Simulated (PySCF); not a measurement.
## What different calculations give for Br2Si (SMILES Br[Si]Br)

**Molecular properties.** Dipole moment: 0.83 D (PBE/def2-TZVPD, PySCF) [1]. Dipole moment: 0.72 D (PBE/def2-TZVPD, PySCF) [2]. Dipole moment: 0.96 D (PBE0/def2-TZVPD, PySCF) [1]. Dipole moment: 0.85 D (PBE0/def2-TZVPD, PySCF) [2]. Highest occupied level: -6.57 eV (PBE/def2-TZVPD, PySCF) [1]. Highest occupied level: -6.52 eV (PBE/def2-TZVPD, PySCF) [2]. Highest occupied level: -7.62 eV (PBE0/def2-TZVPD, PySCF) [1]. Highest occupied level: -7.57 eV (PBE0/def2-TZVPD, PySCF) [2]. Mean static polarisability: 79.3 bohr³ (PBE/def2-TZVPD, PySCF) [1]. Mean static polarisability: 78.5 bohr³ (PBE/def2-TZVPD, PySCF) [2]. Mean static polarisability: 76.4 bohr³ (PBE0/def2-TZVPD, PySCF) [1]. Mean static polarisability: 75.7 bohr³ (PBE0/def2-TZVPD, PySCF) [2]. Orbital gap: 2.69 eV (PBE/def2-TZVPD, PySCF) [2]. Orbital gap: 2.68 eV (PBE/def2-TZVPD, PySCF) [1]. Orbital gap: 4.45 eV (PBE0/def2-TZVPD, PySCF) [1]. Orbital gap: 4.46 eV (PBE0/def2-TZVPD, PySCF) [2].

[1] gas phase, geometry B3LYP-D3(BJ)/def2-TZVP. [2] gas phase, geometry PBE0-D3(BJ)/def2-TZVP.

Each value carries the errors of the level beside it; levels differ from row to row.
